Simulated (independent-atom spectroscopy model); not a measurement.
CaScSi₃HO₉: neutron scattering length density

Material: CaScSi₃HO₉, density 2.907 g/cm³ (from a DFT-relaxed cell). Calculated from tabulated bound coherent scattering lengths (real part) and cross sections, with absorption scaled as 1/v; nuclear scattering only.

Wavelength 1.798 Å, hydrogen as the natural mixture.

| Property | Result |
| --- | --- |
| Scattering length density | 4.33 × 10⁻⁶ Å⁻² |
| Critical q | 0.0148 Å⁻¹ |
| Absorption coefficient | 0.160 cm⁻¹ |
| Incoherent coefficient | 0.472 cm⁻¹ |
| N × coherent cross section (no crystal structure) | 0.379 cm⁻¹ |
| 1/e length, absorption and incoherent | 15.8 mm |
| X-ray scattering length density at Cu Kα (rₑNΣf₁, Henke) | 24.8 × 10⁻⁶ Å⁻² |
